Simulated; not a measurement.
CaS:
Space group Fm-3m (No. 225); a = b = c = 5.6986 Å, α = β = γ = 90.00°

| atom | site | symmetry | x | y | z |
|---|---|---|---|---|---|
| Ca | 4a | m-3m | 0.0000 | 0.0000 | 0.0000 |
| S | 4b | m-3m | 0.5000 | 0.5000 | 0.5000 |
(The calculation used a cell of 2 atoms; values per cell refer to that cell.)

This is the HSE06-relaxed structure.

Question: All from the unnamed program at the HSE06 level (PAW), unless another level is named. Predict the smallest direct gap on the standard path.

Answer: 4.32 eV.

Question: Predict the band gap.

Answer: 3.41 eV (indirect).

Question: Give the conduction-band minimum.

Answer: at X (3 equivalent valleys).

Question: What about the valence-band maximum?

Answer: at Γ.

Symmetry was held in the HSE06 relaxation. The hybrid was solved on a coarse mesh, the path and, where they were found, the r²SCAN edge points; its band edges are the extreme levels among these.

Potentials: the later of the program's two PAW sets.
